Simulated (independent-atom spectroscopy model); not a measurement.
Model calculation of the specular X-ray reflectivity by Parratt recursion with Névot-Croce roughness and Henke factors; no beam divergence or background; θ is the grazing angle of incidence, not 2θ. Photon energy 10000 eV (λ = 1.2398 Å).

Task: A film of NbN lies on SiC (density 3.21 g/cm³, roughness 0.26 nm). What thickness, density and surface roughness give this curve?

| θ (°) | log₁₀ R |
| --- | --- |
| 0.09 | -0.01 |
| 0.13 | -0.01 |
| 0.17 | -0.02 |
| 0.21 | -0.03 |
| 0.25 | -0.05 |
| 0.29 | -0.10 |
| 0.33 | -0.53 |
| 0.37 | -1.11 |
| 0.41 | -1.08 |
| 0.45 | -2.06 |
| 0.49 | -1.78 |
| 0.53 | -1.66 |
| 0.57 | -2.21 |
| 0.61 | -2.76 |
| 0.65 | -2.18 |
| 0.69 | -2.26 |
| 0.73 | -2.96 |
| 0.77 | -3.06 |
| 0.81 | -2.60 |
| 0.85 | -2.72 |
| 0.89 | -3.44 |
| 0.93 | -3.44 |
| 0.97 | -2.97 |
| 1.01 | -3.06 |
| 1.05 | -3.74 |
| 1.09 | -3.85 |
| 1.13 | -3.31 |
| 1.17 | -3.35 |
| 1.21 | -3.96 |
| 1.25 | -4.29 |
| 1.29 | -3.64 |
| 1.33 | -3.61 |
| 1.37 | -4.11 |
| 1.41 | -4.77 |
| 1.45 | -3.97 |
| 1.49 | -3.86 |
| 1.53 | -4.25 |
| 1.57 | -5.23 |
| 1.61 | -4.32 |
| 1.65 | -4.10 |
| 1.69 | -4.38 |
| 1.73 | -5.46 |
| 1.77 | -4.70 |
| 1.81 | -4.35 |
| 1.85 | -4.53 |
| 1.89 | -5.43 |
| 1.93 | -5.13 |
| 1.97 | -4.61 |
| 2.01 | -4.68 |
| 2.05 | -5.38 |
| 2.09 | -5.66 |
| 2.13 | -4.90 |
| 2.17 | -4.86 |
| 2.21 | -5.37 |
| 2.25 | -6.37 |
| 2.29 | -5.22 |
| 2.33 | -5.06 |
| 2.37 | -5.41 |
| 2.41 | -7.07 |
| 2.45 | -5.58 |

Result: The curve was made with thickness 20.8 nm, density 7.8 g/cm³ and roughness 0.34 nm. In a fit the fringe spacing fixes the thickness, the fringe contrast, and the critical angle where the film's is the higher one, the density, and the decay at high angle the roughness. Three successive clear minima on this grid, from 2.09° to 2.41°, give λ/(2Δsin θ) ≈ 22 nm without a refraction correction.
